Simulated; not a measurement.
HfS2 (CdI2 type)

```xyz
6
Lattice="7.2607 0.0000 0.0000 -1.8152 3.1440 0.0000 0.0000 0.0000 5.8790" Properties=species:S:1:pos:R:3 pbc="T T T"
Hf     0.0000     0.0000     0.0000
Hf     3.6303     0.0000     0.0000
S      0.0000     2.0960     1.4380
S      3.6303     2.0960     1.4380
S      1.8152     1.0480     4.4410
S      5.4455     1.0480     4.4410
```

Scan: atom 2 (Hf, nearest neighbour S at 2.542 Å; its periodic images, 3.6 Å or more away, move with it) is displaced along Cartesian z, direction (0.000, 0.000, 1.000) in Cartesian axes, by s. The other atoms stay.

Method: r2SCAN+rVV10 (plane waves to 500 eV, PAW, scalar-relativistic). k mesh 4×8×5 (Γ-centred), Fermi-Dirac smearing 0.05 eV. The energy includes the smearing's −TS. HfS2 is run without spin polarisation. HfS2 was relaxed with its symmetry unable to fall. Spin-orbit coupling is left out, though Hf is heavy. ΔE is measured from the undisplaced structure.

| s (Å) | ΔE (meV/cell) |
|---|---|
| -0.250 | 359 |
| -0.200 | 230 |
| -0.150 | withheld |
| -0.100 | 57 |
| -0.050 | 14 |
| 0.000 | 0 |
| 0.050 | 14 |
| 0.100 | 57 |
| 0.150 | withheld |
| 0.200 | 230 |
| 0.250 | 359 |

Fit an even polynomial form (powers 2, 4) to the given rows and predict ΔE at s = 0.150.

Least squares on the 9 given rows: ΔE = (5738)·s² + (126.2)·s⁴, in meV/cell with s in Å; root-mean-square residual 0.3 meV/cell. At 0.150 the fit gives 129 meV/cell; the calculation gives 129 meV/cell, the same to the digits shown. The quadratic term alone would give 129 meV/cell.

(For displaced atoms, the force is minus the slope of the energy, and its curvature is a force constant, which sets phonon frequencies.)
